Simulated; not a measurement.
LaScHO₂:
```
LaScHO2
1.0
    4.13645     0.00000     0.00000
    0.00000     4.13645     0.00000
    0.00000     0.00000     3.74530
La Sc O H
1 1 2 1
Direct
  0.50000   0.50000   0.50000
  0.00000   0.00000   0.00000
  0.50000   0.00000   0.00000
  0.00000   0.50000   0.00000
  0.00000   0.00000   0.50000
```

Relaxed with r²SCAN. Special points in fractions of this cell's reciprocal vectors: Γ (0.000, 0.000, 0.000); X (0.000, 0.500, 0.000); M (0.500, 0.500, 0.000); Z (0.000, 0.000, 0.500); R (0.000, 0.500, 0.500); A (0.500, 0.500, 0.500).

Question: List the band energies nearest the Fermi level at these points for DFT-r²SCAN with PAW potentials.

Answer: In eV from the Fermi level; about four levels below and three above (degenerate sets whole), none deeper than 8.9 eV; points with the same levels are listed once.

| k | below | above |
|---|---|---|
| Γ | -5.17 -4.49 -4.49 -0.26 | 0.13 0.57 0.90 0.90 |
| X | -5.69 -5.58 -5.25 -0.38 | 0.68 0.87 1.11 1.12 |
| M | -6.25 -6.24 -6.24 -4.48 | 0.76 0.76 0.98 |
| Z | -6.33 -4.47 -4.47 -3.44 | 0.03 0.03 0.40 |
| R | -5.16 -5.01 -4.02 -1.24 | 0.83 1.03 1.10 |
| A | -5.74 -5.74 -5.74 -4.38 | 0.87 0.98 0.98 |

Space group P4/mmm. The start of the workflow was typed in or built on a structure type; neither database checked (COD, Materials Project) lists it. Whether it is the stable phase at ambient conditions was not checked. Symmetry was held in the r²SCAN relaxation; its stability against distortions is not shown here. The run is not spin-polarised. With an odd number of electrons in the cell and no spin polarisation, the count alone makes it a metal. Scalar-relativistic: spin–orbit coupling is off unless named, which matters more the heavier the elements.

Potentials: the earlier of the program's two PAW sets. The files were generated under PBE; for other functionals the program regenerates the frozen cores, and for LDA and PBEsol the local potential too.
